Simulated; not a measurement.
CrB2:
```
CELL_PARAMETERS angstrom
     -1.41384     1.41384     2.95841
      1.41384    -1.41384     2.95841
      1.41384     1.41384    -2.95841
ATOMIC_POSITIONS crystal
  Cr 0.00000 0.00000 0.00000
  B  0.35692 0.35692 0.00000
  B  0.64308 0.64308 0.00000
```

Relaxed with PBEsol.

Decompose the optical modes at the zone centre into irreducible representations, and say which are infrared and Raman allowed.

Point group 4/mmm: Γ_opt = A1g + A2u + Eg + Eu. Infrared: A2u, Eu. Raman: A1g, Eg.

Assign frequencies (DFPT, the unnamed program at the PBEsol level (PAW)).

Eg 360, A2u 422, Eu 537, A1g 919 cm⁻¹.

Space group I4/mmm (MoSi2 or CaC2 type). A made-up cell: these elements were put on the sites of a structure type; neither database checked (COD, Materials Project) lists it. COD files the formula under space group No. 191, so this cell is another polymorph or a model. Whether it is the stable phase at ambient conditions was not checked. Symmetry was held in the PBEsol relaxation; of distortions, only those at the zone centre were tested. The workflow began spin-polarised and lost its moments. As this level gives no gap, phonon frequencies hold no LO–TO term and depend on the k-mesh and smearing (Fermi–Dirac, 0.1 eV here).

Potentials: the earlier of the program's two PAW sets. The files were generated under PBE; for other functionals the program regenerates the frozen cores, and for LDA and PBEsol the local potential too.
